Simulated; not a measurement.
**Is this SnSe₄ stable against decomposition?**

All numbers below come from DFT PBE, scalar-relativistic, plane waves, PAW. All cells share a 420 eV cutoff and Γ-centred k meshes spaced at most about 0.3 Å⁻¹ (about 0.25 or finer for metals, 2π included). No spin polarisation.

Formation energies are uncorrected and refer to the elements' standard structures at the same level. The references include grey tin.

All energies are static (0 K, no zero-point motion). No dispersion correction is applied, so the spacing and binding between layers, chains or molecules are poorly described (SnSe2 P-3m1). The reference form of Se is held partly by dispersion forces, which this level lacks.

The competitors are the elements and 3 reference phases of this chemical system (from databases or known types: Sn3Se, SnSe, SnSe2), relaxed at the same level; other known phases may be missing.

The candidate was reached from: SnI4 type (P-43m).

```cif
data_structure
_symmetry_space_group_name_H-M 'P 1'
_symmetry_Int_Tables_number 1
_cell_length_a 5.1186
_cell_length_b 5.1186
_cell_length_c 5.1186
_cell_angle_alpha 90.000
_cell_angle_beta 90.000
_cell_angle_gamma 90.000
_cell_volume 134.11
loop_
_atom_site_label
_atom_site_type_symbol
_atom_site_fract_x
_atom_site_fract_y
_atom_site_fract_z
_atom_site_occupancy
Sn1 Sn 0.00000 0.00000 0.00000 1
Se1 Se 0.29439 0.29439 0.29439 1
Se2 Se 0.70561 0.70561 0.29439 1
Se3 Se 0.29439 0.70561 0.70561 1
Se4 Se 0.70561 0.29439 0.70561 1
```

The lowest competing mixture at this composition:

```json
{"phase": "Se", "space group": "-", "source": "element", "share of atoms": "0.4000", "ΔE_f (eV/atom)": "0.000"}
{"phase": "SnSe2", "space group": "P-3m1 (No. 164)", "source": "COD", "share of atoms": "0.6000", "ΔE_f (eV/atom)": "-0.342"}
```

Question: What are the hull's energy here, the candidate's formation energy and its margin?

Answer: The hull lies at -0.205 eV/atom, the weighted sum of the last column. The candidate has 0.378 eV/atom, which is 0.58 eV/atom above it. The candidate matches no cell in the subsets of the Crystallography Open Database and the Materials Project at hand. The margin is far too high for a likely synthesis.
